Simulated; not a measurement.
PbTe (rock salt)

```
PbTe
1.0
    0.00000     3.18993     3.18993
    3.18993     0.00000     3.18993
    3.18993     3.18993     0.00000
Te Pb
1 1
Direct
  0.50000   0.50000   0.50000
  0.00000   0.00000   0.00000
```

The slice is a {100} plane (indices of the conventional cell) through the point (0.000, 0.000, 0.000) (fractional), spanned by u = [100] and v = [0 1 -1] in vectors of this cell: u (4.51 Å) and v (4.51 Å, at 90° to u). It covers one period; positions are fractions (u, v).

These are LDA (plane waves to 420 eV, PAW, scalar-relativistic) values and carry that method's errors. k mesh 9×9×9. These are valence fields of a PAW run, semicore shells included where kept as valence: close to a nucleus they are smooth pseudo fields. PbTe was relaxed with its symmetry unable to fall. Spin-orbit coupling is left out, though Pb and Te are heavy. The relaxation of PbTe began in Pnma and ended in this group.

Three fields on this plane, each scaled to ten steps between its own extremes (0 low, 9 high; the total valence density on a logarithmic scale, the potential cut 8 eV below its top; x marks points blanked near nuclei; v = 0 in the bottom row):

Map A
```
|xxxxxxxx02578999999987520xxxxxxx|
|xxxxxxx0035789999999875300xxxxxx|
|xxxxxxx0036789999999876300xxxxxx|
|xxxxxx002467888999888764200xxxxx|
|xxxxxx013567788888887765310xxxxx|
|xxxx0002466776666666776642000xxx|
|xx00012456665443334456665421000x|
|00002345665421000001245665432000|
|223345666531000xxx00013566654332|
|5556666653000xxxxxxx000356666655|
|77777776410xxxxxxxxxxx0146777777|
|88888775200xxxxxxxxxxx0025778888|
|9999886410xxxxxxxxxxxxx014688999|
|9999886400xxxxxxxxxxxxx004688999|
|999998630xxxxxxxxxxxxxxx03689999|
|999998630xxxxxxxxxxxxxxx03689999|
|999998630xxxxxxxxxxxxxxx03689999|
|9999886400xxxxxxxxxxxxx004688999|
|9999886410xxxxxxxxxxxxx014688999|
|88888775200xxxxxxxxxxx0025778888|
|77777776410xxxxxxxxxxx0146777777|
|5556666653000xxxxxxx000356666655|
|223345666531000xxx00013566654332|
|00002345665421000001245665432000|
|xx00012456665443334456665421000x|
|xxxx0002466776666666776642000xxx|
|xxxxxx013567788888887765310xxxxx|
|xxxxxx002467888999888764200xxxxx|
|xxxxxxx0036789999999876300xxxxxx|
|xxxxxxx0035789999999875300xxxxxx|
|xxxxxxxx02578999999987520xxxxxxx|
|xxxxxxxx02578999999987520xxxxxxx|
```

Map B
```
|xxxxxxxx86431100000113468xxxxxxx|
|xxxxxxx9754321100011234579xxxxxx|
|xxxxxxx9754322111112234579xxxxxx|
|xxxxxx986543332222233345689xxxxx|
|xxxxxx876544444444444445678xxxxx|
|xxxx9876555455555555545556789xxx|
|xx99876555556666666665555567899x|
|88776655556677888887766555566778|
|665555555677899xxx99877655555556|
|4444445567889xxxxxxx988765544444|
|23333445678xxxxxxxxxxx8765443333|
|11223456789xxxxxxxxxxx9876543221|
|1112345679xxxxxxxxxxxxx976543211|
|0011245689xxxxxxxxxxxxx986542110|
|000124568xxxxxxxxxxxxxxx86542100|
|000124568xxxxxxxxxxxxxxx86542100|
|000124568xxxxxxxxxxxxxxx86542100|
|0011245689xxxxxxxxxxxxx986542110|
|1112345679xxxxxxxxxxxxx976543211|
|11223456789xxxxxxxxxxx9876543221|
|23333445678xxxxxxxxxxx8765443333|
|4444445567889xxxxxxx988765544444|
|665555555677899xxx99877655555556|
|88776655556677888887766555566778|
|xx99876555556666666665555567899x|
|xxxx9876555455555555545556789xxx|
|xxxxxx876544444444444445678xxxxx|
|xxxxxx986543332222233345689xxxxx|
|xxxxxxx9754322111112234579xxxxxx|
|xxxxxxx9754321100011234579xxxxxx|
|xxxxxxxx86431100000113468xxxxxxx|
|xxxxxxxx86421100000112468xxxxxxx|
```

Map C
```
|xxxxxxxx54311000000011345xxxxxxx|
|xxxxxxx5432111000001112345xxxxxx|
|xxxxxxx5432211222221122345xxxxxx|
|xxxxxx543322334454433223345xxxxx|
|xxxxxx543333467777764333345xxxxx|
|xxxx5543334578999998754333455xxx|
|xx55443334689999999998643334455x|
|55443333568999999999998653333445|
|443333346899988xxx88999864333334|
|3322234689998xxxxxxx899986432223|
|11122358999xxxxxxxxxxx9998532211|
|01113479998xxxxxxxxxxx8999743111|
|0011368998xxxxxxxxxxxxx899863110|
|0002479998xxxxxxxxxxxxx899974200|
|000247999xxxxxxxxxxxxxxx99974200|
|000257999xxxxxxxxxxxxxxx99975200|
|000247999xxxxxxxxxxxxxxx99974200|
|0002479998xxxxxxxxxxxxx899974200|
|0011368998xxxxxxxxxxxxx899863110|
|01113479998xxxxxxxxxxx8999743111|
|11122358999xxxxxxxxxxx9998532211|
|3322234689998xxxxxxx899986432223|
|443333346899988xxx88999864333334|
|55443333568999999999998653333445|
|xx55443334689999999998643334455x|
|xxxx5543334578999998754333455xxx|
|xxxxxx543333467777764333345xxxxx|
|xxxxxx543322334454433223345xxxxx|
|xxxxxxx5432211222221122345xxxxxx|
|xxxxxxx5432111000001112345xxxxxx|
|xxxxxxxx54311000000011345xxxxxxx|
|xxxxxxxx54310000000001345xxxxxxx|
```

### Question
Assign the maps to these fields: electron localisation function (ELF); valence electron density; electrostatic potential energy of an electron, from the cell's mean.

### Answer
A is the electrostatic potential energy of an electron, from the cell's mean; B is the valence electron density; C is the electron localisation function (ELF).
